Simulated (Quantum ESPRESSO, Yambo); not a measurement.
# G0W0 results for GeSi at -0.5 % isotropic strain

```
CELL_PARAMETERS angstrom
      3.88287     0.00000     0.00000
     -1.94144     3.36266     0.00000
      0.00000     0.00000     6.40190
ATOMIC_POSITIONS crystal
  Si 0.66667 0.33333 0.87470
  Si 0.33333 0.66667 0.37470
  Ge 0.66667 0.33333 0.50030
  Ge 0.33333 0.66667 0.00030
```

The PBEsol cell relaxed from Materials Project entry mp-978534 was given an isotropic strain of -0.5 % on all lattice vectors, and the atoms were relaxed again.

Starting point: PBE (stringent potentials; pw.x of Quantum ESPRESSO, ONCV potentials, scalar-relativistic). G0W0 in Yambo: 3×3×2 Γ-centred k mesh, bands 9 to 379 and a 15 Ry block in the screening, 379 bands in G with the Bruneval-Gonze terminator, plasmon pole fitted at 27.2 eV.

```json
{
  "PBE gap along the band path": "0.41 eV",
  "PBE gap between the mesh's edge points (Γ → Γ)": "0.49 eV",
  "G0W0 gap between the same points": "1.07 eV",
  "estimate of the fundamental G0W0 gap (path gap plus the correction; the mesh misses a band edge)": "0.99 eV"
}
```

```csv
k point,band,E PBE (eV),E QP (eV),shift (eV),Z
Γ,VB,0.00,-0.62,-0.62,0.79
Γ,CB,0.49,0.45,-0.04,0.79
A,VB,-0.99,-1.64,-0.65,0.78
A,CB,1.30,1.28,-0.02,0.79
H,VB,-2.12,-2.75,-0.63,0.78
H,CB,1.43,1.34,-0.09,0.79
```

Energies count from the PBE valence-band maximum.

Convergence of the G0W0 settings was not tested. The k mesh is coarse.

Spin-orbit splittings are left out.

The structure is a Materials Project entry; no match was found in the copy of COD used, and its stability was not checked.
